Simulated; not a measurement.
C in space group Pn-3m (No. 224; C on 2a, C on 8e) at seven volumes, r²SCAN in a plane-wave PAW code, atoms relaxed in a fixed cubic cell at each. One row is withheld.

```csv
V (Å³/atom),P (GPa),gap on the k-mesh (eV)
10.118,?,?
10.451,12.28,4.60
10.785,5.70,4.57
11.118,0.00,4.54
11.452,-4.94,4.52
11.785,-9.21,4.48
12.119,-12.90,4.45
```

Fit the shown pressures and predict the withheld one.

P = (3/2)B₀(x^(7/2) − x^(5/2))[1 + (3/4)(B′ − 4)(x − 1)] with x = (V₀/V)^(2/3). Least squares on the six rows gives V₀ = 11.118 Å³/atom, B₀ = 176 GPa, B′ = 3.81. At V = 10.118, x = 1.0648 and P = 19.85 GPa. The run itself gave 19.88 GPa.

Do the same for the gap.

A parabola in y = ln(V/V₀) gives E_g = 4.54 + (-1.0)y + (-1)y² eV; at y = -0.0942 that is 4.62 eV. The run gave 4.63 eV.

The start of the workflow was typed in or built on a structure type; neither database checked (COD, Materials Project) lists it. It is not the phase usual at ambient conditions (space group No. 194, 227). The r²SCAN relaxation kept the symmetry of its start; its stability against distortions is not shown here.

Potentials: the earlier of the program's two PAW sets. The files were generated under PBE; for other functionals the program regenerates the frozen cores, and for LDA and PBEsol the local potential too.
